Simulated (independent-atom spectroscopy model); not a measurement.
# X-ray reflectivity of In₂O₃ / WS₂ / W / Co / Si

Calculated: specular X-ray reflectivity by Parratt recursion with Névot-Croce roughness and Henke factors; no beam divergence or background; θ is the grazing angle of incidence, not 2θ. Photon energy 8047.8 eV; layers from the top.

```tsv
layer	density (g/cm³)	thickness (nm)	roughness of its top (nm)
In₂O₃	6.75	7.65	0.46
WS₂	6.8	3.43	0.96
W	19.18	5.56	0.67
Co	8.87	12.5	0.18
Si	2.33	substrate	0.29
```

```tsv
θ (°)	log₁₀ R
0.08	-0.02
0.11	-0.02
0.14	-0.03
0.17	-0.04
0.2	-0.05
0.23	-0.06
0.26	-0.07
0.29	-0.09
0.32	-0.12
0.35	-0.16
0.38	-0.24
0.41	-0.42
0.44	-0.76
0.47	-0.80
0.5	-0.59
0.53	-0.49
0.56	-0.50
0.59	-0.63
0.62	-0.88
0.65	-1.25
0.68	-1.57
0.71	-1.65
0.74	-1.54
0.77	-1.46
0.8	-1.51
0.83	-1.76
0.86	-2.25
0.89	-2.86
0.92	-2.69
0.95	-2.64
0.98	-2.94
1.01	-3.30
1.04	-3.09
1.07	-3.01
1.1	-3.16
1.13	-3.05
1.16	-2.68
1.19	-2.47
1.22	-2.44
1.25	-2.57
```

The reflectivity stays below one half from 0.41° on. Away from its ends the grid shows 5 minima deeper than 0.02 in log₁₀ R, and log₁₀ R is -2.6 at 1.25°.
